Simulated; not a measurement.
## Kick test of a cell of FeB2

It was reached by relaxing an invented guess, and it needn't be the stable form of this composition.

Computed with DFT PBE, scalar-relativistic, plane waves, PAW. Cutoff 420 eV; k points 18×18×12 on the computed 3-atom cell (Γ-centred); Gaussian smearing, width 0.10 eV; no spin polarisation.

The cell below (3 atoms, space group P-6m2 (No. 187)) is relaxed within its symmetry.

```
CELL_PARAMETERS angstrom
3.28058 0.00000 0.00000
-1.64029 2.84107 0.00000
0.00000 0.00000 3.74949
ATOMIC_POSITIONS crystal
Fe 0.33333 0.66667 0.00000
B 0.66667 0.33333 0.00000
B 0.33333 0.66667 0.50000
```

For the test a repeat of it with 6 atoms (edges 3.28, 3.75, 5.68 Å) was strained at random (σ = 1.5 % a component), the atoms were moved at random (σ = 0.15 Å), and all was relaxed again on a coarse 6×6×4 mesh (in the run’s order of axes) with 0.20 eV smearing, with no symmetry imposed.

Trial moments died out on the coarse mesh, so the last step has no spin; another magnetic start might hold.

Problem. Does it come back?

Solution. It doesn't return. The energy falls by 1180 meV/atom on that mesh, the volume changes by -28.7 %, and the end has space group Cmcm (No. 63) at a loose tolerance. Relaxed again on a 14×14×8 mesh with 0.10 eV smearing, the new structure lies 1183 meV/atom below the first (mesh in the axes of the run's cell; the cell below is made exact in the group named). Space group Cmcm (No. 63), orthorhombic, a = 2.906 Å, b = 6.535 Å, c = 5.239 Å. Around Fe lie 8 B at 2.01–2.19 Å; B has 3 B at 1.67–1.76 Å and 4 Fe at 2.01–2.19 Å.

```cif
data_structure
_symmetry_space_group_name_H-M 'Cmcm'
_symmetry_Int_Tables_number 63
_cell_length_a 2.9055
_cell_length_b 6.5346
_cell_length_c 5.2393
_cell_angle_alpha 90.000
_cell_angle_beta 90.000
_cell_angle_gamma 90.000
_cell_volume 99.48
loop_
_atom_site_label
_atom_site_type_symbol
_atom_site_symmetry_multiplicity
_atom_site_Wyckoff_symbol
_atom_site_fract_x
_atom_site_fract_y
_atom_site_fract_z
_atom_site_occupancy
Fe1 Fe 4 c 0.50000 0.08320 0.75000 1
B1 B 8 f 0.00000 0.27345 0.59023 1
```

Wall-clock times with 3 to 6 atoms in the input, where recorded: PBE single point (2 runs), 5.2 to 7.5 s each; PBE cell relaxation (3 runs), 57 s to 6.1 min each. They ran on one thread of Arm Neoverse V2. Launch command: `dft run input.yaml --threads 1 --pin off --max-ram 2560MiB --backend cpu --events-out ev --progress --plain --runs-dir out`. The times give a sense of scale, and aren't a controlled comparison. The hosts were shared, and the program was a development build.
